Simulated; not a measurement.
An input:

Input:
```yaml
crystal:
  lattice:
    - [2.1824356029, 1.2600297828, 0.8058255321]
    - [-2.1824356029, 1.2600297828, 0.8058255321]
    - [0.0, -2.5200595657, 0.8058255321]
  atoms:
    - { symbol: V, position: [0.0, 0.0, 0.0] }
kpoints:
  mp_grid: { grid: [20, 20, 20] }
hamiltonian:
  xc: r2scan
  pseudopotentials: { paw: { folder: ./paw }, kind: paw }
scf:
  occupations: { method: gaussian, width: 0.1 }
relax:
  f_tol: 0.002
  max_steps: 60
  cell: { stress_tol: 0.015 }
output: { eigenvalues: true }
```

### Question
How many symmetry operations and irreducible k-points will the run report?

### Answer
12 operations, 781 of 8000 k-points.

### Question
With a cutoff of 500 eV, how many plane waves at Γ?

### Answer
345.

It took around 2.5 core-minutes (rough) on shared server cores.

Space group R-3m (simple rhombohedral). The start of the workflow was typed in or built on a structure type; neither database checked (COD, Materials Project) lists it. It is not the phase usual at ambient conditions (space group No. 229). Symmetry was held in the r²SCAN relaxation; whether a distortion lowers the energy is not shown. No spin polarisation was allowed.

Potentials: the earlier of the program's two PAW sets. The files were generated under PBE; for other functionals the program regenerates the frozen cores, and for LDA and PBEsol the local potential too.

The program is a plane-wave DFT code.
